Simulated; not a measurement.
MoN (NiAs type, P6_3/mmc) at seven volumes, plane-wave PAW LDA, shape and atoms relaxed at each. One row is withheld.

| V (Å³/atom) | P (GPa) |
|---|---|
| 8.755 | ? |
| 9.043 | 28.15 |
| 9.332 | 12.93 |
| 9.621 | 0.00 |
| 9.909 | -10.99 |
| 10.198 | -20.33 |
| 10.486 | -28.26 |

Problem. Fit the shown pressures and predict the withheld one.

Solution. P = (3/2)B₀(x^(7/2) − x^(5/2))[1 + (3/4)(B′ − 4)(x − 1)] with x = (V₀/V)^(2/3). Least squares on the six rows gives V₀ = 9.621 Å³/atom, B₀ = 397 GPa, B′ = 4.41. At V = 8.755, x = 1.0649 and P = 46.13 GPa. The run itself gave 46.06 GPa.

The first step of the workflow began from a Materials Project structure, measured or hypothetical; the Crystallography Open Database copy checked does not list it. COD files the formula under space group No. 186, so this cell is another polymorph or a model. Its standing as an ambient phase is unchecked. The cell was relaxed with LDA under the symmetry of its start; of distortions, only those at the zone centre were tested. No spin polarisation was allowed.

Potentials: the earlier of the program's two PAW sets. The files were generated under PBE; for other functionals the program regenerates the frozen cores, and for LDA and PBEsol the local potential too.
